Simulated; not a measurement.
GaNi3N:
```
CELL_PARAMETERS angstrom
      3.74476     0.00000     0.00000
      0.00000     3.74476     0.00000
      0.00000     0.00000     3.74476
ATOMIC_POSITIONS crystal
  Ga 0.00000 0.00000 0.00000
  N  0.50000 0.50000 0.50000
  Ni 0.00000 0.50000 0.50000
  Ni 0.50000 0.50000 0.00000
  Ni 0.50000 0.00000 0.50000
```

Relaxed with r²SCAN. Special points in fractions of this cell's reciprocal vectors: Γ (0.000, 0.000, 0.000); X (0.000, 0.500, 0.000); M (0.500, 0.500, 0.000); R (0.500, 0.500, 0.500).

### Question
List the band energies nearest the Fermi level at these points for DFT-r²SCAN with PAW potentials.

### Answer
In eV from the Fermi level; about four levels below and three above (degenerate sets whole), none deeper than 8.9 eV; points with the same levels are listed once.

```tsv
k	below	above
Γ	-1.04 -1.04 -1.04 -0.76	1.11 2.11 2.11 2.11
X	-1.33 -1.04 -0.85 -0.85	1.42 1.50 3.80 3.80
M	-1.05 -0.55 -0.55 -0.10	3.63 3.63 3.64
R	-1.36 -1.36 -0.99 -0.99 -0.99	0.80 0.80 0.80
```

Space group Pm-3m (anti-perovskite). The cell is a constructed one: a structure type filled with these elements; neither database checked (COD, Materials Project) lists it. Its standing as an ambient phase is unchecked. The r²SCAN relaxation kept the symmetry of its start; its stability against distortions is not shown here. The workflow began spin-polarised and lost its moments. Scalar-relativistic: spin–orbit coupling is off unless named, which matters more the heavier the elements.

Potentials: the later of the program's two PAW sets.
